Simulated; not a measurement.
Input file for the program:

Input:
```yaml
crystal:
  lattice:
    - [4.6746737367, 0.0, 0.0]
    - [-2.3373368683, 4.0483862104, 0.0]
    - [0.0, 0.0, 7.8463469738]
  atoms:
    - { symbol: Pb, position: [0.0, 0.0, 0.0] }
    - { symbol: I, position: [0.3333333333, 0.6666666667, 0.2369242975] }
    - { symbol: I, position: [0.6666666667, 0.3333333333, 0.7630757025] }
kpoints:
  mp_grid: { grid: [7, 7, 4] }
basis: { xc_grid: 2 }
hamiltonian:
  xc: pbe
  pseudopotentials: { kind: paw }
scf:
  occupations: { method: gaussian, width: 0.01 }
relax:
  f_tol: 0.01
  max_steps: 60
  cell: { stress_tol: 0.004 }
output: { eigenvalues: true }
```

Output (shortened):

```
Pseudopotential: Pb, paw, valence charge 14
Pseudopotential: I, paw, valence charge 17
Functional definition: PBE
Crystal: 3 atoms, lattice volume = 148.491 Å³
Basis set: ecut = 420 eV, 2949 PW (Γ), exchange–correlation on 64×64×108 points (8 copies of the dense FFT grid, shifted against one another)
Bands: 29, of which v1, the nominal top of the filled ones, is band 24 counted from 1 (23 counted from 0)
Symmetry: 12 space group operations
Space group: P-3m1 (ITA 164), of the structure as read, at distance tolerance 5.3e-5 Å
k-points: 28 of 196
SCF iter   1: F=—  HF=-26934.252921 eV  |F-HF|=—  |Δ(HF+E_count)|=         —  Δρ=6.42e-4  dr2=5.78e-4  ethr=1.77e-3  ⟨swp⟩=9.7  Hψ=4257  notcnv=0
preconditioner: auto → Resta (q_TF=auto, 2.260 Å⁻¹)
SCF iter   2: F=—  HF=-26934.251506 eV  |F-HF|=—  |Δ(HF+E_count)|=   1.42e-3  Δρ=4.64e-4  dr2=3.40e-4  ethr=1.20e-6  ⟨swp⟩=3.1  Hψ=2255  notcnv=0  defer=28
SCF iter   3: F=—  HF=-26934.251521 eV  |F-HF|=—  |Δ(HF+E_count)|=   1.46e-5  Δρ=2.29e-4  dr2=4.85e-5  ethr=7.09e-7  ⟨swp⟩=3.0  Hψ=1568  notcnv=0  defer=28
SCF iter   4: F=—  HF=-26934.251595 eV  |F-HF|=—  |Δ(HF+E_count)|=   7.44e-5  Δρ=5.60e-5  dr2=5.23e-6  ethr=1.01e-7  ⟨swp⟩=2.0  Hψ=1288  notcnv=0  defer=28
SCF iter   5: F=—  HF=-26934.251611 eV  |F-HF|=—  |Δ(HF+E_count)|=   1.61e-5  Δρ=2.94e-5  dr2=1.58e-6  ethr=1.09e-8  ⟨swp⟩=2.0  Hψ=1124  notcnv=0  defer=28
SCF iter   6: F=-26934.251612 eV  HF=-26934.251612 eV  |F-HF|=4.39e-8  |Δ(HF+E_count)|=   6.79e-7  Δρ=5.08e-6  dr2=3.66e-8  ethr=2.08e-10  ⟨swp⟩=9.6  Hψ=4561  notcnv=0
SCF 1 converged in 6 iterations: F = -26934.251612 eV  dr2 = 3.66e-8
relax step   1: F+E_penalty+E_count = -26934.25161178 eV  Δ(F+E_penalty+E_count) = +0.000e0 eV  max|allowed force component| = 5.833e-5 eV/Å  Δτ_max = 0.0000 Å  P =  0.000 GPa  Ω = 148.491 Å³  (6 SCF iters, dr2 threshold 1.00e-7 eV, accepted)
Crystal: 3 atoms, lattice volume = 148.491 Å³
iter 1 solved again at ethr=1.15e-6 eV; its pass at ethr=3.10e-3 eV (dr2=5.54e-4 eV) is discarded
SCF iter   1: F=—  HF=-26934.251615 eV  |F-HF|=—  |Δ(HF+E_count)|=         —  Δρ=4.61e-6  dr2=3.84e-8  ethr=1.15e-6  ⟨swp⟩=3.3  Hψ=6436  notcnv=0
preconditioner: auto → Resta (q_TF=auto, 2.260 Å⁻¹)
SCF iter   2: F=—  HF=-26934.251612 eV  |F-HF|=—  |Δ(HF+E_count)|=   3.28e-6  Δρ=2.84e-6  dr2=1.46e-8  ethr=8.01e-11  ⟨swp⟩=3.6  Hψ=1905  notcnv=0
SCF iter   3: F=—  HF=-26934.251612 eV  |F-HF|=—  |Δ(HF+E_count)|=   2.17e-8  Δρ=1.03e-6  dr2=3.56e-9  ethr=3.05e-11  ⟨swp⟩=2.1  Hψ=1224  notcnv=0
SCF iter   4: F=—  HF=-26934.251612 eV  |F-HF|=—  |Δ(HF+E_count)|=   1.12e-8  Δρ=4.22e-7  dr2=5.08e-10  ethr=7.42e-12  ⟨swp⟩=2.0  Hψ=1036  notcnv=0
SCF iter   5: F=—  HF=-26934.251612 eV  |F-HF|=—  |Δ(HF+E_count)|=   1.87e-9  Δρ=1.43e-7  dr2=5.52e-11  ethr=1.06e-12  ⟨swp⟩=2.0  Hψ=1373  notcnv=0
SCF iter   6: F=—  HF=-26934.251612 eV  |F-HF|=—  |Δ(HF+E_count)|=  2.18e-11  Δρ=5.98e-8  dr2=4.96e-12  ethr=1.15e-13 (applied; sched 1.00e-12)  ⟨swp⟩=2.0  Hψ=1372  notcnv=0
SCF iter   7: F=—  HF=-26934.251612 eV  |F-HF|=—  |Δ(HF+E_count)|=  1.46e-11  Δρ=1.44e-8  dr2=4.05e-13  ethr=1.03e-14 (applied; sched 1.00e-12)  ⟨swp⟩=3.0  Hψ=1494  notcnv=0
SCF iter   8: F=-26934.251612 eV  HF=-26934.251612 eV  |F-HF|=7.28e-12  |Δ(HF+E_count)|=  1.46e-11  Δρ=6.65e-9  dr2=8.27e-14  ethr=1.00e-12  ⟨swp⟩=5.2  Hψ=2839  notcnv=0
SCF 2 converged in 8 iterations: F = -26934.251612 eV  dr2 = 8.27e-14
relax step   2: F+E_penalty+E_count = -26934.25161179 eV  Δ(F+E_penalty+E_count) = -1.852e-8 eV  max|allowed force component| = 5.016e-5 eV/Å  Δτ_max = 0.0000 Å  P =  0.000 GPa  Ω = 148.491 Å³  stress off target by 9.43e-4 GPa  SCF on the basis re-selected at …
basis re-selected at this cell: Δ(F+E_penalty+E_count) = -1.852e-8 eV, ΔP =  0.000 GPa vs the last step
the relaxation is at rest under the 12 symmetry operations that the run kept from its start: a minimum is not shown …
SCF converged after 8 iterations
Free energy (F): -26934.251612 eV
Harris-Foulkes:  -26934.251612 eV  (|F-HF|=7.28e-12)
Internal energy: -26934.251612 eV  (E = F + TS)
E sigma→0 (E₀):  -26934.251612 eV
Fermi energy:    4.303288 eV
--- Per-component energies (eV) ---
  E_band       = -953.102318
  E_kinetic    = 662.270309
  E_local      = -6306.862699  (includes V_loc(G=0)·N_el)
  E_nonlocal   = 168.041368
  E_hartree    = 3037.094865
  E_xc         = -476.221977
  E_vxc        = -388.321636  (∫ρ·V_xc dr)
  E_paw        = -20034.925362  (= ΣΔE_a)
  E_vpaw       = -1162.419471  (= ΣTr[D̂ρ^β])
  E_aug_tail   = 0.000071  (compensation charges beyond the density's cutoff)
  E_ewald      = -3983.648186
  E_smearing   =  0.000000  (= −TS)
  E_closure    = 0.000000  (closes the sum)
  Σ components = -26934.251612   (vs F -26934.251612, Δ=0.00e0)
  [band-id]    e_kinetic+e_local+e_nonlocal+2·e_hartree+e_vxc+e_vpaw+e_augmentation_tail = -953.102329   (vs E_band -953.102318, Δ=-1.12e-5)
--- Forces (eV/Å), atoms counted from 1 ---
  atom   1  Pb     0.00000000     0.00000000     0.00000000
  atom   2  I      0.00000000     0.00000000     0.00005016
  atom   3  I      0.00000000     0.00000000    -0.00005016
  max |Σ_I F_I| component: 2.31e-18 eV/Å
--- Stress (GPa, compression-positive) ---
       -0.000929       0.000000       0.000000
        0.000000      -0.000929       0.000000
        0.000000       0.000000       0.000943
  P = ⅓ Tr σ = -0.0003 GPa (-0.003 kbar)
--- Band table (eV; the first three rows and the last of 28) ---
  k-point 0: bands = ["-40.4332", "-40.4332", "-40.4332", "-40.4332", "-40.4308", "-40.4308", "-40.4307", "-40.4307", "-40.4294", "-40.4294", "-12.8289", "-12.8289", "-12.8226", "-12.8148", "-12.8148", "-8.5316", "-8.0146", "-3.4453", "2.3481", "2.3481", …
  k-point 1: bands = ["-40.4332", "-40.4332", "-40.4332", "-40.4332", "-40.4308", "-40.4308", "-40.4307", "-40.4307", "-40.4294", "-40.4294", "-12.8288", "-12.8288", "-12.8226", "-12.8148", "-12.8148", "-8.5150", "-8.0374", "-3.4229", "2.0988", "2.3321", …
  k-point 2: bands = ["-40.4332", "-40.4332", "-40.4332", "-40.4332", "-40.4308", "-40.4308", "-40.4307", "-40.4307", "-40.4294", "-40.4294", "-12.8289", "-12.8289", "-12.8226", "-12.8148", "-12.8148", "-8.4968", "-8.0618", "-3.4004", "1.9466", "2.3186", …
  k-point 27: bands = ["-40.4331", "-40.4331", "-40.4331", "-40.4331", "-40.4308", "-40.4308", "-40.4308", "-40.4307", "-40.4293", "-40.4293", "-12.8481", "-12.8370", "-12.8139", "-12.8138", "-12.8085", "-7.9512", "-7.8763", "-4.0151", "0.7424", "0.8219", …
--- Relaxed structure (1 steps of the walk, 1 accepted, 1 SCFs on fresh bases) ---
  F+E_penalty+E_count = -26934.25161179 eV   max|allowed force component| = 5.016e-5 eV/Å   (the final SCF, on the basis selected at the relaxed cell)
  cell:  # Å, volume = 148.4912 Å³
    - [4.67467373670801, -2.8867652088809863e-11, 0.0]
    - [-2.337336868329005, 4.048386210407498, 0.0]
    - [0.0, 0.0, 7.8463469738]
  atoms:
    - { symbol: Pb, position: [0.0, 0.0, 0.0] }
    - { symbol: I, position: [0.33333333333333326, 0.6666666666666665, 0.23692429749999996] }
    - { symbol: I, position: [0.6666666666666665, 0.3333333333333332, 0.7630757024999999] }
```

Cost: about 13 core-seconds (a rough figure) on shared cores.

Symmetry was held in the PBE relaxation. A crystal of weakly bound layers computed without a dispersion correction: the cell and the soft elastic constants depend strongly on that. Spin–orbit coupling is left out wherever it is not named.

Potentials: the later of the program's two PAW sets.

The program is a plane-wave DFT code.
